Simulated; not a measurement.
Total density of states per atom from DFT-PBEsol with PAW potentials, in 0.25 eV bins, energy from the valence-band maximum:

```
E (eV) | states/eV/atom
    -7.85 | ######## 0.37
    -7.60 | #### 0.20
    -7.35 | ###### 0.29
    -7.10 | ############# 0.60
    -6.85 | ################### 0.90
    -6.60 | ################## 0.83
    -6.35 |  0.00
    -6.10 |  0.00
    -5.85 |  0.00
    -5.60 |  0.00
    -5.35 |  0.00
    -5.10 |  0.00
    -4.85 |  0.00
    -4.60 |  0.00
    -4.35 |  0.00
    -4.10 |  0.00
    -3.85 |  0.00
    -3.60 | ######### 0.41
    -3.35 | #################### 0.92
    -3.10 | ############ 0.56
    -2.85 | ########## 0.45
    -2.60 | ####### 0.33
    -2.35 | ############# 0.62
    -2.10 | ############## 0.66
    -1.85 | ############### 0.72
    -1.60 | ############### 0.70
    -1.35 | ######### 0.44
    -1.10 | ########################## 1.22
    -0.85 | ############## 0.64
    -0.60 | ###### 0.29
    -0.35 | ############################## 1.39
    -0.10 | ############################ 1.31
     0.15 |  0.00
     0.40 |  0.00
     0.65 |  0.00
     0.90 |  0.00
     1.15 |  0.00
     1.40 |  0.00
     1.65 |  0.00
     1.90 |  0.00
     2.15 |  0.00
     2.40 |  0.00
     2.65 |  0.00
     2.90 |  0.00
     3.15 |  0.00
     3.40 |  0.00
     3.65 |  0.00
     3.90 |  0.00
     4.15 |  0.00
     4.40 |  0.00
     4.65 |  0.00
     4.90 |  0.00
     5.15 |  0.00
     5.40 |  0.00
     5.65 |  0.00
     5.90 |  0.00
     6.15 |  0.00
     6.40 |  0.00
     6.65 |  0.00
     6.90 |  0.00
     7.15 |  0.01
     7.40 | # 0.03
     7.65 | # 0.04
     7.90 | # 0.07
     8.15 | ### 0.15
     8.40 | ########### 0.49
     8.65 | ############ 0.54
     8.90 | ########## 0.47
     9.15 | ################## 0.82
     9.40 | ############# 0.62
     9.65 | ############## 0.64
     9.90 | ######## 0.38
    10.15 | ############### 0.68
    10.40 | ####### 0.35
    10.65 | # 0.05
    10.90 | # 0.03
    11.15 | #### 0.18
    11.40 | ############### 0.70
    11.65 | ####### 0.33
```

Q: Which compound is it?
A. ZrO2, P2_1/c (Zr on 4e, O on 4e, O on 4e)
B. LiNbO3, R3c (Li on 6a, Nb on 6a, O on 18b)
C. Fe3C, P6_322 (Fe on 6g, C on 2c)
D. SiCO4, I-4 (Si on 2a, C on 2c, O on 8g)

A: D, SiCO4, I-4 (Si on 2a, C on 2c, O on 8g). Top 1 eV of the valence band: O 2p 96 %. Bottom 1 eV of the conduction band: Si 3s 37 %, O 2s 21 %, Si 3p 10 %, O 2p 9 %, C 2s 5 %, outside the projected shells 14 %. Projections are on Löwdin-orthogonalised atomic valence shells; empty p or d shells of many metals are not among them.

The start of the workflow was typed in or built on a structure type; neither database checked (COD, Materials Project) lists it. Whether it is the stable phase at ambient conditions was not checked. The PBEsol relaxation kept the symmetry of its start; of distortions, only those at the zone centre were tested.

Potentials: the earlier of the program's two PAW sets. The files were generated under PBE; for other functionals the program regenerates the frozen cores, and for LDA and PBEsol the local potential too.
